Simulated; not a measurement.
GdN:
```cif
data_GdN
_chemical_formula_sum 'Gd1 N1'
_space_group_name_H-M_alt 'P 1'
_space_group_IT_number 1
_cell_length_a 3.51702
_cell_length_b 3.51702
_cell_length_c 3.51702
_cell_angle_alpha 60.000
_cell_angle_beta 60.000
_cell_angle_gamma 60.000
loop_
_space_group_symop_operation_xyz
  'x, y, z'
loop_
_atom_site_label
_atom_site_type_symbol
_atom_site_fract_x
_atom_site_fract_y
_atom_site_fract_z
_atom_site_occupancy
Gd1 Gd 0.00000 0.00000 0.00000 1
N1 N 0.50000 0.50000 0.50000 1
```
The run started spin-polarised and ended ferromagnetic.

Relaxed with r²SCAN.

Problem. Tabulate the valence density and the electron localisation function along the shortest Gd–Gd contact (3.52 Å), the unnamed program at the r²SCAN level (PAW).

Solution. 

```tsv
distance from Gd (Å)	density (e/Å³)	ELF
0.35	10.01	0.68
0.53	6.32	0.84
0.70	3.14	0.83
0.88	1.33	0.71
1.06	0.54	0.41
1.23	0.24	0.13
1.41	0.13	0.06
1.58	0.10	0.06
1.76	0.10	0.07
1.93	0.10	0.06
2.11	0.13	0.06
2.29	0.24	0.13
2.46	0.54	0.41
2.64	1.33	0.71
2.81	3.14	0.83
2.99	6.32	0.84
3.17	10.01	0.68
```

The density is the valence pseudo-density with augmentation charge, so density and ELF within about 1 Å of a nucleus are not all-electron values.

Space group Fm-3m (rock salt). The r²SCAN relaxation kept the symmetry of its start. The final state is ferromagnetic, chosen from 3 collinear starts compared on coarse meshes (ties went to the first, and starts can fall back to one state), not a proven ground state. Caveat: open 4f shells can settle in a state that is not the lowest. Other orbital occupations within this spin state were not tried. No Hubbard U is applied. Spin–orbit coupling is left out wherever it is not named.

Potentials: the later of the program's two PAW sets.
